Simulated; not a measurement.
CoSi2 (fluorite or antifluorite type, Fm-3m) at seven volumes, the unnamed program at the PBEsol level (PAW), scaled uniformly. One row is withheld.

```
V (Å³/atom)  P (GPa)
-----------  -------
11.371             ?
11.746         13.82
12.120          6.35
12.495          0.01
12.870         -5.37
13.245         -9.92
13.620        -13.76
```

Question: Fit the shown pressures and predict the withheld one.

Answer: P = (3/2)B₀(x^(7/2) − x^(5/2))[1 + (3/4)(B′ − 4)(x − 1)] with x = (V₀/V)^(2/3). Least squares on the six rows gives V₀ = 12.495 Å³/atom, B₀ = 194 GPa, B′ = 4.55. At V = 11.371, x = 1.0649 and P = 22.68 GPa. The run itself gave 22.61 GPa.

The PBEsol relaxation kept the symmetry of its start; of distortions, only those at the zone centre were tested. No spin polarisation was allowed.

Potentials: the earlier of the program's two PAW sets. The files were generated under PBE; for other functionals the program regenerates the frozen cores, and for LDA and PBEsol the local potential too.
